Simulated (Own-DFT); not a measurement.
# Composition and what it changes: diamond-structure SiGe

All numbers below are calculated, not measured. The program, named Own-DFT, is a retired in-house plane-wave density functional code that no person has reviewed. Each row is one single-point run on a periodic cell that was not relaxed, without spin or spin-orbit coupling.

Settings of every run: PBE; PseudoDojo norm-conserving scalar-relativistic files; cutoff 42 hartree; 5 x 5 x 5 k mesh centred on Gamma; Fermi-Dirac smearing of 0.1 eV.

Known limits, some of them of some rows only: forces on such cells failed a check on a denser k mesh; forces on such cells moved up to 12 meV/angstrom on a denser k mesh; forces on such cells passed a denser k mesh, each cell not checked; stress not checked against mesh or cutoff.

Each cell has 16 atoms, with Ge and Si placed at random on their shared sites; x is the share of Ge. Lattice constants follow the straight line between measured values of the end members, and atoms start on the ideal sites of that lattice. Every atom was also moved at random, by a Gaussian of width 0.03 Å on each axis. u is the rms move along one axis. dE is the free energy for each Ge or Si site above the straight-line part, a + b x, of the fit below.

| x | cell | u (Å) | volume (Å³/atom) | P (GPa) | dE (meV/site) |
|---|---|---|---|---|---|
| 0.125 | Ge2Si14 | 0.0272 | 20.340 | 2.16 | 11.1 |
| 0.125 | Ge2Si14 | 0.0294 | 20.340 | 2.08 | 5.8 |
| 0.125 | Ge2Si14 | 0.0280 | 20.340 | 2.16 | 9.8 |
| 0.125 | Ge2Si14 | 0.0293 | 20.340 | 2.25 | 12.9 |
| 0.250 | Ge4Si12 | 0.0288 | 20.659 | 2.22 | 12.1 |
| 0.250 | Ge4Si12 | 0.0287 | 20.659 | 2.34 | 14.3 |
| 0.250 | Ge4Si12 | 0.0297 | 20.659 | 2.41 | 22.4 |
| 0.250 | Ge4Si12 | 0.0265 | 20.659 | 2.33 | 15.2 |
| 0.500 | Ge8Si8 | 0.0298 | 21.306 | ? | ? |
| 0.750 | Ge12Si4 | 0.0268 | 21.966 | 3.26 | 14.4 |
| 0.750 | Ge12Si4 | 0.0276 | 21.966 | 3.31 | 16.6 |
| 0.750 | Ge12Si4 | 0.0309 | 21.966 | 3.34 | 20.3 |
| 0.750 | Ge12Si4 | 0.0289 | 21.966 | 3.31 | 20.4 |
| 0.875 | Ge14Si2 | 0.0271 | 22.302 | 3.55 | 6.2 |
| 0.875 | Ge14Si2 | 0.0278 | 22.302 | 3.67 | 10.1 |
| 0.875 | Ge14Si2 | 0.0334 | 22.302 | 3.58 | 7.7 |
| 0.875 | Ge14Si2 | 0.0347 | 22.302 | 3.73 | 19.8 |

## Worked fit

Fit E = a + b x + W x (1 - x) + k (u² - 0.03²) to the rows shown. It gives W = 98 ± 25 meV/site and k = 16 ± 8 eV/Å², with a scatter of 3.7 meV/site. Part of W is bond strain that relaxing the atoms would remove. The pressures follow P = 2.04 + 0.89 x + 1.07 x² GPa, with a scatter of 0.07.

## Withheld member

Question: what pressure and dE should the cell at x = 0.500 give?

The fits give 2.7 GPa and 24 meV/site. The calculation gave 2.86 GPa and 29.1 meV/site.
